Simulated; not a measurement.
A calculation with the unnamed code. Plane-wave DFT: an element X is put into a periodic supercell of the crystal below and the atoms relax. X is one of the candidates, and is told by the neutral defect's formation energy over the elements (uncorrected), its moments where the run had spin, and its relaxed neighbours, eight at most.

```
cell
1.0
    -2.0754    2.0754    7.4403
     2.0754   -2.0754    7.4403
     2.0754    2.0754   -7.4403
La As Rh
2 2 2
Direct
  0.3305 0.3305 0.0000
  0.0805 0.5805 0.5000
  0.7505 0.7505 0.0000
  0.5005 0.0005 0.5000
  0.9149 0.9149 0.0000
  0.6649 0.1649 0.5000
```

- host atoms in supercell: 30
- functional: PBEsol
- wave cutoff: 420 eV
- k mesh: 3, 3, 3
- k shift: 0, 0, 0 mesh steps
- gaussian smearing: 0.05 eV
- start displacement: 0.05 angstrom
- electrons started on: no chosen atoms
- candidate elements: N, O, Sc, Se, Sr, Hf
- found formation energy: -2.931 eV

| supercell vector | supercell times a (host cell vectors) | supercell times b (host cell vectors) | supercell times c (host cell vectors) |
| --- | --- | --- | --- |
| A | -2 | -1 | -3 |
| B | 1 | -2 | -1 |
| C | 0 | 1 | 2 |

```
change element   change kind  change place a (host cell vectors)  change place b (host cell vectors)  change place c (host cell vectors)
             X  interstitial                              -0.875                              -1.875                                  -2
```

| found neighbour element | found neighbour distance (angstrom) |
| --- | --- |
| Rh | 2.183 |
| Rh | 2.184 |
| La | 2.345 |
| La | 2.346 |
| La | 2.364 |

Problem. Which element is X?

Solution. O.

Caveats: one random start near the defect, so other minima are possible; the supercell is small.

Wall times: PBEsol single point (30 atoms), 20 s; PBEsol cell relaxation (6 atoms), 67 s; PBEsol relaxation (31 atoms), 7.6 min. They ran on 8 threads of Arm Neoverse V2. Launch command: `dft run input.yaml --threads 8 --pin off --max-ram 14336MiB --backend cpu --events-out ev --progress --plain --runs-dir out`. Each time covers all that its run computed. The machines were shared, so the times are rough. The program was a development build.
